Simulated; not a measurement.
A starting guess for AlPd:

```yaml
crystal:
  lattice:
    - [1.54579, -4.70029, 0.00000]
    - [1.54579, 4.70029, 0.00000]
    - [0.00000, 0.00000, 3.87962]
  atoms:
    - { symbol: Al, position: [0.63900, 0.36100, 0.25000] }
    - { symbol: Pd, position: [0.91800, 0.08200, 0.25000] }
    - { symbol: Al, position: [0.36100, 0.63900, 0.75000] }
    - { symbol: Pd, position: [0.08200, 0.91800, 0.75000] }
```

Task: What pressure and largest force component does plane-wave PAW PBE find here?

Result: 22.8 GPa and 2.91 eV/Å.

Task: Cell and atoms are relaxed under the start's symmetry. What changes?

Result: The volume grows by 7.7 % and the energy changes by -259 meV/atom; space group Cmcm. Structure at the end of this first relaxation, on an 11×11×9 k-mesh:
```yaml
crystal:
  lattice:
    - [1.41699, -5.00366, 0.00000]
    - [1.41699, 5.00366, 0.00000]
    - [0.00000, 0.00000, 4.28161]
  atoms:
    - { symbol: Al, position: [0.65006, 0.34994, 0.25000] }
    - { symbol: Pd, position: [0.90851, 0.09149, 0.25000] }
    - { symbol: Al, position: [0.34994, 0.65006, 0.75000] }
    - { symbol: Pd, position: [0.09149, 0.90851, 0.75000] }
```

The start of the workflow was typed in or built on a structure type; neither database checked (COD, Materials Project) lists it. Its standing as an ambient phase is unchecked. The cell was relaxed with PBE under the symmetry of its start; its stability against distortions is not shown here. The run is not spin-polarised.

Potentials: the later of the program's two PAW sets.
